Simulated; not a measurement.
InCo₃SnS₂:
```xyz
7
Lattice="2.6086 1.5061 4.4633 -2.6086 1.5061 4.4633 0.0000 -3.0122 4.4633" Properties=species:S:1:pos:R:3 pbc="T T T"
In     0.0000     0.0000     6.6950
Co    -1.3043    -0.7530     4.4633
Co     1.3043    -0.7530     4.4633
Co     0.0000     1.5061     4.4633
Sn     0.0000     0.0000     0.0000
S      0.0000     0.0000     2.9483
S      0.0000     0.0000    10.4417
```

Relaxed with PBEsol.

Q: Give charges and volumes of the independent atoms from Bader basins, with the unnamed program at the PBEsol level (PAW).

A: 

```
atom  Bader charge (e)  Bader volume (Å³)
----  ----------------  -----------------
In1              +0.70               17.1
Co2              +0.01               11.6
Sn5              +0.65               17.9
S6               -0.69               17.8
```

Space group R-3m. The workflow started from a Materials Project entry (that database holds measured and hypothetical structures alike); the Crystallography Open Database copy checked does not list it. Whether it is the stable phase at ambient conditions was not checked. The cell was relaxed with PBEsol under the symmetry of its start; whether a distortion lowers the energy is not shown. No spin polarisation was allowed. Scalar-relativistic: spin–orbit coupling is off unless named, which matters more the heavier the elements.

Potentials: the later of the program's two PAW sets.
